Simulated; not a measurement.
Cu3PdN (anti-perovskite, Pm-3m) at seven volumes, PBEsol (plane waves, PAW), scaled uniformly. One row is withheld.

| V (Å³/atom) | P (GPa) |
|---|---|
| 10.145 | ? |
| 10.480 | 13.85 |
| 10.814 | 6.29 |
| 11.149 | -0.02 |
| 11.483 | -5.29 |
| 11.818 | -9.67 |
| 12.152 | -13.30 |

**Question.** Fit the shown pressures and predict the withheld one.

**Answer.** P = (3/2)B₀(x^(7/2) − x^(5/2))[1 + (3/4)(B′ − 4)(x − 1)] with x = (V₀/V)^(2/3). Least squares on the six rows gives V₀ = 11.147 Å³/atom, B₀ = 192 GPa, B′ = 5.08. At V = 10.145, x = 1.0648 and P = 22.98 GPa. The run itself gave 22.88 GPa.

The workflow started from a Materials Project entry (that database holds measured and hypothetical structures alike); the Crystallography Open Database copy checked does not list it. Its standing as an ambient phase is unchecked. Symmetry was held in the PBEsol relaxation; of distortions, only those at the zone centre were tested. The run is not spin-polarised.

Potentials: the earlier of the program's two PAW sets. The files were generated under PBE; for other functionals the program regenerates the frozen cores, and for LDA and PBEsol the local potential too.
